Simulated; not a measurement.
Input:

Input:
```yaml
crystal:
  lattice:
    - [11.7109935638, 0.0, 0.0]
    - [0.0, 4.125784971, 0.0]
    - [0.0, 0.0, 4.7056765629]
  atoms:
    - { symbol: Sn, position: [0.6204268597, 0.75, 0.3758790893] }
    - { symbol: Sn, position: [0.3795731403, 0.25, 0.6241209107] }
    - { symbol: Sn, position: [0.8795731403, 0.25, 0.8758790893] }
    - { symbol: Sn, position: [0.1204268597, 0.75, 0.1241209107] }
    - { symbol: Se, position: [0.1483501553, 0.25, 0.5096465544] }
    - { symbol: Se, position: [0.8516498447, 0.75, 0.4903534456] }
    - { symbol: Se, position: [0.3516498447, 0.75, 0.0096465544] }
    - { symbol: Se, position: [0.6483501553, 0.25, 0.9903534456] }
kpoints:
  mp_grid: { grid: [3, 7, 6] }
hamiltonian:
  xc: r2scan
  pseudopotentials: { kind: paw }
scf:
  occupations: { method: gaussian, width: 0.01 }
relax:
  f_tol: 0.01
  max_steps: 60
  cell: { stress_tol: 0.008 }
output: { eigenvalues: true }
```

Output (shortened):

```
Pseudopotential: Sn, paw, valence charge 14
Pseudopotential: Se, paw, valence charge 16
Functional definition: r2SCAN
Crystal: 8 atoms, lattice volume = 227.364 Å³
Basis set: ecut = 500 eV, 5825 PW (Γ), exchange–correlation on 360×128×144 points (64 copies of the dense FFT grid, shifted against one another)
Bands: 72, of which v1, the nominal top of the filled ones, is band 60 counted from 1 (59 counted from 0)
Symmetry: 8 space group operations
Space group: Pnma (ITA 62), of the structure as read, at distance tolerance 6.1e-5 Å
k-points: 32 of 126
SCF 1 converged in 7 iterations: F = -46070.709943 eV  dr2 = 2.57e-8
relax step   1: F+E_penalty+E_count = -46070.70994319 eV  Δ(F+E_penalty+E_count) = +0.000e0 eV  max|allowed force component| = 2.374e-2 eV/Å  Δτ_max = 0.0000 Å  P = -0.031 GPa  Ω = 227.364 Å³  (7 SCF iters, dr2 threshold 1.00e-7 eV, accepted)
Crystal: 8 atoms, lattice volume = 225.395 Å³
Basis set: ecut = 500 eV, 5753 PW (Γ), exchange–correlation on 360×128×144 points (64 copies of the dense FFT grid, shifted against one another)
SCF 2 converged in 7 iterations: F = -46070.709337 eV  dr2 = 1.84e-8
relax step   2: F+E_penalty+E_count = -46070.70933702 eV  Δ(F+E_penalty+E_count) = +6.062e-4 eV  max|allowed force component| = 2.794e-2 eV/Å  Δτ_max = 0.0346 Å  P = +0.089 GPa  Ω = 225.395 Å³  energy of the carried Pulay correction = +7.476e-5 eV  (7 SCF …
Crystal: 8 atoms, lattice volume = 226.422 Å³
Basis set: ecut = 500 eV, 5789 PW (Γ), exchange–correlation on 360×128×144 points (64 copies of the dense FFT grid, shifted against one another)
SCF 3 converged in 11 iterations: F = -46070.710544 eV  dr2 = 1.66e-13
relax step   3: F+E_penalty+E_count = -46070.71054365 eV  Δ(F+E_penalty+E_count) = -6.005e-4 eV  max|allowed force component| = 3.118e-3 eV/Å  Δτ_max = 0.0099 Å  P = +0.003 GPa  Ω = 226.422 Å³  energy of the carried Pulay correction = +3.570e-5 eV  (11 SCF iters, accepted)
Crystal: 8 atoms, lattice volume = 226.462 Å³
SCF 4 converged in 6 iterations: F = -46070.710557 eV  dr2 = 1.99e-9
relax step   4: F+E_penalty+E_count = -46070.71055694 eV  Δ(F+E_penalty+E_count) = -1.329e-5 eV  max|allowed force component| = 2.145e-3 eV/Å  Δτ_max = 0.0030 Å  P = +0.003 GPa  Ω = 226.462 Å³  energy of the carried Pulay correction = +3.415e-5 eV  (6 SCF …
Crystal: 8 atoms, lattice volume = 226.421 Å³
SCF 5 converged in 7 iterations: F = -46070.710575 eV  dr2 = 1.20e-10
relax step   5: F+E_penalty+E_count = -46070.71057487 eV  Δ(F+E_penalty+E_count) = -1.792e-5 eV  max|allowed force component| = 1.861e-3 eV/Å  Δτ_max = 0.0020 Å  P = +0.005 GPa  Ω = 226.421 Å³  energy of the carried Pulay correction = +3.572e-5 eV  (7 SCF …
Crystal: 8 atoms, lattice volume = 226.469 Å³
Basis set: ecut = 500 eV, 5797 PW (Γ), exchange–correlation on 360×128×144 points (64 copies of the dense FFT grid, shifted against one another)
SCF 6 converged in 8 iterations: F = -46070.710571 eV  dr2 = 4.72e-11
relax step   6: F+E_penalty+E_count = -46070.71057094 eV  Δ(F+E_penalty+E_count) = +3.922e-6 eV  max|allowed force component| = 3.140e-3 eV/Å  Δτ_max = 0.0033 Å  P = -0.017 GPa  Ω = 226.469 Å³  energy of the carried Pulay correction = +3.390e-5 eV  (8 SCF …
Crystal: 8 atoms, lattice volume = 226.404 Å³
SCF 7 converged in 9 iterations: F = -46070.710585 eV  dr2 = 1.10e-12
relax step   7: F+E_penalty+E_count = -46070.71058463 eV  Δ(F+E_penalty+E_count) = -9.765e-6 eV  max|allowed force component| = 3.051e-4 eV/Å  Δτ_max = 0.0016 Å  P =  0.000 GPa  Ω = 226.404 Å³  energy of the carried Pulay correction = +3.635e-5 eV  (9 SCF iters, accepted)
Crystal: 8 atoms, lattice volume = 226.404 Å³
SCF 8 converged in 6 iterations: F = -46070.710547 eV  dr2 = 2.24e-13
relax step   8: F+E_penalty+E_count = -46070.71054700 eV  Δ(F+E_penalty+E_count) = +3.763e-5 eV  max|allowed force component| = 3.077e-4 eV/Å  Δτ_max = 0.0000 Å  P =  0.000 GPa  Ω = 226.404 Å³  stress off target by 1.74e-3 GPa  SCF on the basis re-selected at …
SCF converged after 6 iterations
Stability not checked: this state was not tested for a lower state beside it, because too few of the mixer's solves of this state at the end of the SCF gave a …
Free energy (F): -46070.710547 eV
Harris-Foulkes:  -46070.710547 eV  (|F-HF|=0.00e0)
Internal energy: -46070.710547 eV  (E = F + TS)
E sigma→0 (E₀):  -46070.710547 eV
Fermi energy:    8.534415 eV
--- Per-component energies (eV) ---
  E_band       = -2059.450525
  E_kinetic    = 1214.765135
  E_local      = -13855.634177  (includes V_loc(G=0)·N_el)
  E_nonlocal   = -2514.395277
  E_hartree    = 7250.222941
  E_xc         = -1894.576760
  E_vxc        = -842.203510  (∫ρ·V_xc dr)
  E_paw        = -24325.499768  (= ΣΔE_a)
  E_vpaw       = -609.258377  (= ΣTr[D̂ρ^β])
  E_aug_tail   = -0.000829  (compensation charges beyond the density's cutoff)
  E_vtau       = 46.830630  (kinetic-family band-sum trace: ∫τ·v_τ [+ j·A + Jᵃ·Aᵃ] dr)
  E_ewald      = -11941.474010
  E_core_change = -4.117802  (= ΣΔE_core)
  E_smearing   =  0.000000  (= −TS)
  E_closure    = 0.000000  (closes the sum)
  Σ components = -46070.710547   (vs F -46070.710547, Δ=0.00e0)
--- Forces (eV/Å), atoms counted from 1 ---
  atom   1  Sn     0.00022921     0.00000000     0.00030769
  atom   2  Sn    -0.00022921     0.00000000    -0.00030769
  atom   3  Sn    -0.00022921     0.00000000     0.00030769
  atom   4  Sn     0.00022921     0.00000000    -0.00030769
  atom   5  Se    -0.00022253     0.00000000    -0.00011096
  atom   6  Se     0.00022253     0.00000000     0.00011096
  atom   7  Se     0.00022253     0.00000000    -0.00011096
  atom   8  Se    -0.00022253     0.00000000     0.00011096
  max |Σ_I F_I| component: 0.00e0 eV/Å
--- Stress (GPa, compression-positive) ---
        0.000395       0.000000       0.000000
        0.000000       0.000103       0.000000
        0.000000       0.000000      -0.001736
  P = ⅓ Tr σ = -0.0004 GPa (-0.004 kbar)
--- Band table (eV; the first three rows and the last of 32) ---
  k-point 0: bands = ["-40.1361", "-40.1360", "-40.1360", "-40.1360", "-40.1341", "-40.1340", "-40.1339", "-40.1339", "-40.1039", "-40.1038", "-40.1037", "-40.1036", "-40.0993", "-40.0992", "-40.0992", "-40.0991", "-40.0893", "-40.0893", "-40.0891", …
  k-point 1: bands = ["-40.1361", "-40.1360", "-40.1360", "-40.1360", "-40.1340", "-40.1340", "-40.1339", "-40.1339", "-40.1038", "-40.1037", "-40.1037", "-40.1036", "-40.0993", "-40.0992", "-40.0992", "-40.0991", "-40.0893", "-40.0893", "-40.0891", …
  k-point 2: bands = ["-40.1361", "-40.1360", "-40.1360", "-40.1360", "-40.1340", "-40.1340", "-40.1339", "-40.1339", "-40.1038", "-40.1037", "-40.1037", "-40.1036", "-40.0993", "-40.0992", "-40.0992", "-40.0991", "-40.0893", "-40.0892", "-40.0892", …
  k-point 31: bands = ["-40.1361", "-40.1361", "-40.1361", "-40.1361", "-40.1338", "-40.1338", "-40.1338", "-40.1338", "-40.1037", "-40.1037", "-40.1037", "-40.1037", "-40.0993", "-40.0993", "-40.0992", "-40.0992", "-40.0892", "-40.0892", "-40.0891", …
--- Relaxed structure (7 steps of the walk, 5 accepted, 1 SCFs on fresh bases) ---
  F+E_penalty+E_count = -46070.71054700 eV   max|allowed force component| = 3.077e-4 eV/Å   (the final SCF, on the basis selected at the relaxed cell)
  cell:  # Å, volume = 226.4045 Å³
    - [11.688982433381234, 0.0, 0.0]
    - [0.0, 4.124941232165177, 0.0]
    - [0.0, 0.0, 4.6955943878457145]
  atoms:
    - { symbol: Sn, position: [0.6202261061414912, 0.7499999999999999, 0.3756663073250427] }
    - { symbol: Sn, position: [0.3797738938585089, 0.24999999999999997, 0.6243336926749574] }
    - { symbol: Sn, position: [0.8797738938585088, 0.24999999999999997, 0.8756663073250428] }
    - { symbol: Sn, position: [0.12022610614149108, 0.7499999999999999, 0.12433369267495732] }
    - { symbol: Se, position: [0.1479736000753581, 0.24999999999999997, 0.5119204381902086] }
    - { symbol: Se, position: [0.8520263999246421, 0.7499999999999999, 0.48807956180979123] }
    - { symbol: Se, position: [0.3520263999246419, 0.7499999999999999, 0.011920438190208712] }
    - { symbol: Se, position: [0.6479736000753581, 0.24999999999999997, 0.9880795618097915] }
```

Cost: very roughly 7 core-minutes on shared cores.

The r²SCAN relaxation kept the symmetry of its start. A crystal of weakly bound layers computed without a dispersion correction: the cell and the soft elastic constants depend strongly on that. Spin–orbit coupling is left out wherever it is not named.

Potentials: the later of the program's two PAW sets.

The program is a plane-wave DFT code.
